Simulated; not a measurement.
A starting guess for TeMo:

```
CELL_PARAMETERS angstrom
      4.89319     0.00000     0.00000
      0.00000     3.23885     0.00000
      0.00000     0.00000     4.99485
ATOMIC_POSITIONS crystal
  Mo 0.25000 0.00000 0.81200
  Mo 0.75000 0.00000 0.18800
  Te 0.25000 0.50000 0.31300
  Te 0.75000 0.50000 0.68700
```

Task: What pressure and largest force component does DFT-r²SCAN with PAW potentials find here?

Result: -6.4 GPa and 2.25 eV/Å.

Task: Cell and atoms are relaxed under the start's symmetry. What changes?

Result: The volume shrinks by 7.4 % and the energy changes by -278 meV/atom; space group P4/mmm (from Pmma), and within a looser tolerance cubic Pm-3m, the CsCl type. Structure at the end of this first relaxation, on a coarse k-mesh:
```
CELL_PARAMETERS angstrom
      4.69886     0.00000     0.00000
      0.00000     3.31978     0.00000
      0.00000     0.00000     4.69895
ATOMIC_POSITIONS crystal
  Mo 0.25000 0.00000 0.75001
  Mo 0.75000 0.00000 0.24999
  Te 0.25000 0.50000 0.25000
  Te 0.75000 0.50000 0.75000
```

The start of the workflow was typed in or built on a structure type; neither database checked (COD, Materials Project) lists it. Whether it is the stable phase at ambient conditions was not checked. The r²SCAN relaxation kept the symmetry of its start; whether a distortion lowers the energy is not shown. The run is not spin-polarised. Its formation energy is positive at this level, so the cell may be metastable or incomplete. Scalar-relativistic: spin–orbit coupling is off unless named, which matters more the heavier the elements.

Potentials: the later of the program's two PAW sets.
